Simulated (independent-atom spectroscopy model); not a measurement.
X-ray reflectivity of CaF₂ / Al₂O₃

Model calculation of the specular X-ray reflectivity by Parratt recursion with Névot-Croce roughness and Henke factors; no beam divergence or background; θ is the grazing angle of incidence, not 2θ. Photon energy 8047.8 eV; layers from the top.

```tsv
layer	density (g/cm³)	thickness (nm)	roughness of its top (nm)
CaF₂	2.84	1.6	0.53
Al₂O₃	3.95	substrate	0.53
```

(θ (°), log₁₀ R): (0.100, -0.01), (0.150, -0.01), (0.200, -0.02), (0.250, -0.03), (0.300, -0.55), (0.350, -1.19), (0.400, -1.59), (0.450, -1.90), (0.500, -2.17), (0.550, -2.41), (0.600, -2.63), (0.650, -2.83), (0.700, -3.03), (0.750, -3.22), (0.800, -3.40), (0.850, -3.57), (0.900, -3.75), (0.950, -3.92), (1.000, -4.08), (1.050, -4.25), (1.100, -4.41), (1.150, -4.56), (1.200, -4.71), (1.250, -4.84), (1.300, -4.96), (1.350, -5.07), (1.400, -5.17), (1.450, -5.25), (1.500, -5.31), (1.550, -5.37), (1.600, -5.42), (1.650, -5.47), (1.700, -5.51), (1.750, -5.56), (1.800, -5.60), (1.850, -5.65), (1.900, -5.70), (1.950, -5.75), (2.000, -5.81), (2.050, -5.86), (2.100, -5.92), (2.150, -5.99), (2.200, -6.05), (2.250, -6.12), (2.300, -6.20), (2.350, -6.27), (2.400, -6.35), (2.450, -6.43), (2.500, -6.52), (2.550, -6.60)

The reflectivity stays below one half from 0.3° on. Away from its ends the grid shows no minima deeper than 0.02 in log₁₀ R, and log₁₀ R is -6.6 at 2.55°.
